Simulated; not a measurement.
ZrN (rock salt)

```xyz
4
Lattice="0.0000 4.5865 4.5865 2.2932 2.2932 4.5865 2.2932 2.2932 0.0000" Properties=species:S:1:pos:R:3 pbc="T T T"
N      0.0000     0.0000     0.0000
N      2.2932     4.5865     2.2932
Zr     2.2932     2.2932     2.2932
Zr     2.2932     4.5865     4.5865
```

The atoms are displaced by Q × the pattern below (from a DFPT mode at X = (0.5, 0.5, 0.0), largest move 1; Q in Å), at fixed cell. It is one choice among 2 degenerate patterns. (q is in reciprocal vectors of the primitive cell; the cell shown is doubled to hold the pattern.)

```json
[
 {"atom": "N1", "x": "0.000", "y": "-0.505", "z": "0.000"},
 {"atom": "N2", "x": "0.000", "y": "0.505", "z": "0.000"},
 {"atom": "Zr3", "x": "0.000", "y": "1.000", "z": "0.000"},
 {"atom": "Zr4", "x": "0.000", "y": "-1.000", "z": "0.000"}
]
```

Calculation: r2SCAN (plane waves to 500 eV, PAW, scalar-relativistic). k mesh 17×17×17 (Γ-centred), Fermi-Dirac smearing 0.05 eV. The energy includes the smearing's −TS. With partly filled bands, energies and forces of such displacements shift with the k mesh and the smearing. The PAW data are the program's earlier set. ZrN is run without spin polarisation. ZrN was relaxed with its symmetry unable to fall. ΔE is measured from the undisplaced structure.

Q: Estimate the ΔE (eV/cell) for Q (Å) = -0.060, -0.030, 0.090, 0.120, 0.180.

A: 
```json
[
 {"Q (Å)": "-0.060", "ΔE (eV/cell)": "0.051"},
 {"Q (Å)": "-0.030", "ΔE (eV/cell)": "0.013"},
 {"Q (Å)": "0.090", "ΔE (eV/cell)": "0.114"},
 {"Q (Å)": "0.120", "ΔE (eV/cell)": "0.201"},
 {"Q (Å)": "0.180", "ΔE (eV/cell)": "0.451"}
]
```

(For displaced atoms, the force is minus the slope of the energy, and its curvature is a force constant, which sets phonon frequencies.)
